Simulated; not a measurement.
Given:

HfN:
```
CELL_PARAMETERS angstrom
      4.38234     0.00000     0.00000
      0.00000     4.38234     0.00000
      0.00000     0.00000     4.38234
ATOMIC_POSITIONS crystal
  Hf 0.00000 0.50000 0.50000
  Hf 0.50000 0.00000 0.50000
  Hf 0.50000 0.50000 0.00000
  N  0.50000 0.00000 0.00000
  N  0.00000 0.50000 0.00000
  N  0.00000 0.00000 0.50000
```

This is the PBEsol-relaxed structure.

**Question.** All from PBEsol (plane waves, PAW), unless another level is named. Estimate the highest zone-centre frequency.

**Answer.** 485 cm⁻¹.

**Question.** Predict the bulk modulus (Birch–Murnaghan fit).

**Answer.** 203 GPa.

Space group Pm-3m. The start of the workflow was typed in or built on a structure type; neither database checked (COD, Materials Project) lists it. It is not the phase usual at ambient conditions (space group No. 225). Symmetry was held in the PBEsol relaxation; whether a distortion lowers the energy is not shown. The run is not spin-polarised. With an odd number of electrons in the cell and no spin polarisation, the count alone makes it a metal. As this level gives no gap, phonon frequencies hold no LO–TO term and depend on the k-mesh and smearing (Fermi–Dirac, 0.1 eV here). Scalar-relativistic: spin–orbit coupling is off unless named, which matters more the heavier the elements.

Potentials: the earlier of the program's two PAW sets. The files were generated under PBE; for other functionals the program regenerates the frozen cores, and for LDA and PBEsol the local potential too.
